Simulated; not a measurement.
Here is the system:

LaC$_{2}$:
```cif
data_C2La
_chemical_formula_sum 'La1 C2'
_space_group_name_H-M_alt 'P 1'
_space_group_IT_number 1
_cell_length_a 4.31455
_cell_length_b 4.31455
_cell_length_c 4.31455
_cell_angle_alpha 125.498
_cell_angle_beta 125.498
_cell_angle_gamma 80.715
loop_
_space_group_symop_operation_xyz
  'x, y, z'
loop_
_atom_site_label
_atom_site_type_symbol
_atom_site_fract_x
_atom_site_fract_y
_atom_site_fract_z
_atom_site_occupancy
La1 La 0.00000 0.00000 0.00000 1
C1 C 0.40156 0.40156 0.00000 1
C2 C 0.59844 0.59844 0.00000 1
```

This is the PBE-relaxed structure.

Task: All from PBE (plane waves, PAW), unless another level is named. Give the electronic character.

Result: metallic (no gap).

Task: What about the formation energy from the elements (no fitted shifts)?

Result: -0.16 eV/atom.

Task: Predict the density of states at the Fermi level.

Result: 0.35 states/eV per atom (mean over ±0.08 eV).

Space group I4/mmm (MoSi2 or CaC2 type). The workflow started from a Materials Project entry (that database holds measured and hypothetical structures alike); the Crystallography Open Database files this formula in space group No. 139, but the cells were not matched. Whether it is the stable phase at ambient conditions was not checked. Symmetry was held in the PBE relaxation; its stability against distortions is not shown here. The references are the lowest solids computed at this level, not always the standard phases. Scalar-relativistic: spin–orbit coupling is off unless named, which matters more the heavier the elements.

Potentials: the later of the program's two PAW sets.
